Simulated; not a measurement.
SrCd2P2:
```
CELL_PARAMETERS angstrom
      4.30908     0.00000     0.00000
     -2.15454     3.73177     0.00000
      0.00000     0.00000     7.18483
ATOMIC_POSITIONS crystal
  Sr 0.00000 0.00000 0.00000
  Cd 0.33333 0.66667 0.63517
  Cd 0.66667 0.33333 0.36483
  P  0.66667 0.33333 0.74745
  P  0.33333 0.66667 0.25255
```

Relaxed with PBEsol. Independent-particle spectrum: no excitons, no local fields, no scissors shift; 0.1 eV broadening; ε₁ of the summed bands alone.

Question: Tabulate the dielectric function from plane-wave PAW PBEsol.

Answer: 

```csv
E (eV),ε₁ xx,ε₂ xx,ε₁ zz,ε₂ zz
0.0,12.68,0.00,12.12,0.00
0.3,12.84,0.00,12.26,0.00
0.6,13.46,0.00,12.72,0.00
0.9,14.68,1.08,13.97,0.43
1.2,15.05,2.24,14.45,1.72
1.5,15.38,3.47,14.85,2.57
1.8,15.97,4.17,15.77,3.26
2.1,17.79,6.17,18.55,4.07
2.4,19.52,13.54,20.75,15.50
2.7,11.55,13.73,13.20,16.37
3.0,12.60,13.40,9.16,17.29
3.3,10.46,19.87,4.21,17.80
3.6,2.96,20.64,2.40,12.79
3.9,-0.89,15.68,1.25,11.96
4.2,-1.22,12.58,4.20,11.63
4.5,-1.89,12.40,-0.19,12.59
4.8,-2.88,10.75,-0.65,11.59
5.1,-3.20,9.43,-1.87,10.30
5.4,-3.85,7.96,-2.41,9.54
5.7,-4.00,7.30,-3.65,10.29
6.0,-4.35,5.72,-5.67,7.77
6.3,-4.02,4.64,-5.56,5.47
6.6,-3.56,3.84,-5.19,3.73
6.9,-3.33,3.20,-4.15,2.61
7.2,-2.79,2.49,-3.46,1.94
7.5,-2.26,2.19,-2.71,1.57
7.8,-1.92,2.08,-1.96,1.31
8.1,-1.68,1.88,-1.60,1.35
8.4,-1.51,1.73,-1.15,1.29
8.7,-1.33,1.62,-0.89,1.38
9.0,-1.16,1.37,-0.77,1.44
9.3,-0.92,1.25,-0.68,1.48
9.6,-0.69,1.19,-0.70,1.41
9.9,-0.43,1.23,-0.61,1.20
10.2,-0.36,1.33,-0.38,1.12
10.5,-0.31,1.39,-0.14,1.21
10.8,-0.39,1.51,-0.14,1.42
11.1,-0.56,1.41,-0.25,1.45
11.4,-0.59,1.11,-0.38,1.36
11.7,-0.48,1.02,-0.39,1.24
12.0,-0.47,0.85,-0.50,1.10
```

Question: From ε at 2.7 eV (xx: 11.55 + 13.73i), find n, k, the normal reflectivity and the absorption coefficient.

Answer: n = 3.84, k = 1.787, R = 42 %, α = 2kE/ħc = 490000 cm⁻¹.

With all bands, ε∞ without local fields is 12.8 (xx = yy), 12.3 (zz). DFPT, with local fields, gives 12.1 (xx = yy), 11.0 (zz).

Space group P-3m1. The workflow started from a Materials Project entry (that database holds measured and hypothetical structures alike); the Crystallography Open Database copy checked does not list it. Whether it is the stable phase at ambient conditions was not checked. The PBEsol relaxation kept the symmetry of its start; whether a distortion lowers the energy is not shown. Spin–orbit coupling is left out wherever it is not named.

Potentials: the later of the program's two PAW sets.
